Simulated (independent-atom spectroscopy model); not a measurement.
# X-ray reflectivity of LiF / AlN / CoSi₂ / Ni / GaAs

Simulated: specular X-ray reflectivity by Parratt recursion with Névot-Croce roughness and Henke factors; no beam divergence or background; θ is the grazing angle of incidence, not 2θ. Photon energy 8047.8 eV; layers from the top.

```csv
layer,density (g/cm³),thickness (nm),roughness of its top (nm)
LiF,2.33,5.69,0.84
AlN,3.05,1.9,0.5
CoSi₂,4.94,38.5,0.4
Ni,8.44,6.93,0.82
GaAs,5.32,substrate,0.33
```

(θ (°), log₁₀ R): (0.070, 0.00), (0.090, 0.00), (0.110, -0.01), (0.130, -0.01), (0.150, -0.01), (0.170, -0.01), (0.190, -0.02), (0.210, -0.02), (0.230, -0.03), (0.250, -0.05), (0.270, -0.08), (0.290, -0.16), (0.310, -0.45), (0.330, -0.83), (0.350, -1.38), (0.370, -1.54), (0.390, -1.18), (0.410, -1.47), (0.430, -1.84), (0.450, -1.56), (0.470, -1.41), (0.490, -1.74), (0.510, -2.55), (0.530, -1.82), (0.550, -1.68), (0.570, -2.11), (0.590, -4.29), (0.610, -2.24), (0.630, -2.07), (0.650, -2.46), (0.670, -3.43), (0.690, -2.76), (0.710, -2.64), (0.730, -2.97), (0.750, -3.19), (0.770, -3.03), (0.790, -3.27), (0.810, -4.29), (0.830, -3.43), (0.850, -3.13), (0.870, -3.33), (0.890, -3.85), (0.910, -3.59), (0.930, -3.36), (0.950, -3.42), (0.970, -3.46), (0.990, -3.39), (1.010, -3.49), (1.030, -3.77), (1.050, -3.64)

The reflectivity stays below one half from 0.31° on. Away from its ends the grid shows 10 minima deeper than 0.02 in log₁₀ R, and log₁₀ R is -3.6 at 1.05°.
